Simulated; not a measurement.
Energy landscape near a CsNa3 structure

These are results of DFT PBE, scalar-relativistic, plane waves, PAW, not measurements.

Settings: cutoff 420 eV, Γ-centred mesh 8×8×8 on the computed 4-atom cell, Gaussian smearing of 0.10 eV; no spin polarisation.

Reference cell:

```
CELL_PARAMETERS angstrom
0.00000 4.73112 4.73112
4.73112 0.00000 4.73112
4.73112 4.73112 0.00000
ATOMIC_POSITIONS crystal
Cs 0.00000 0.00000 0.00000
Na 0.25000 0.25000 0.25000
Na 0.75000 0.75000 0.75000
Na 0.50000 0.50000 0.50000
```

Each variant moves atoms of this cell by the vectors given, if any (Å), and then applies a symmetric strain (tensor components, Cartesian axes). The reference cell isn't relaxed at this level. Energies are per atom at zero smearing, counted from the lowest variant. Pressure is positive in compression.

1. strain (xx yy zz yz xz xy, %) -1.08 -3.04 -1.08 0.03 4.00 0.03; moves: Cs1 (0.040, 0.000, -0.040); Na2 (-0.038, -0.062, -0.013); Na3 (0.013, 0.062, 0.038); Na4 (-0.014, 0.000, 0.014)
2. strain (xx yy zz yz xz xy, %) 3.98 3.98 3.98 0.00 0.00 0.00
3. strain (xx yy zz yz xz xy, %) 0.38 0.38 0.38 0.00 0.00 0.00

```json
{"result": "A", "ΔE (meV/atom)": "0.0", "P (GPa)": "0.00", "largest force (eV/Å)": "0.00"}
{"result": "B", "ΔE (meV/atom)": "8.7", "P (GPa)": "-0.43", "largest force (eV/Å)": "0.00"}
{"result": "C", "ΔE (meV/atom)": "6.6", "P (GPa)": "0.38", "largest force (eV/Å)": "0.07"}
```

(1) Which variant gave which result?

Results:

(1) A is 3, B is 2, C is 1. The pressure falls as the cell grows: from the smallest volume to the largest the variants are 1, 3, 2.

Time and hardware: 3 timed runs behind this (PBE single point; inputs of 4 atoms) took 6.1 to 47 s of wall time each, on one thread (processor not recorded). The program was a development build.
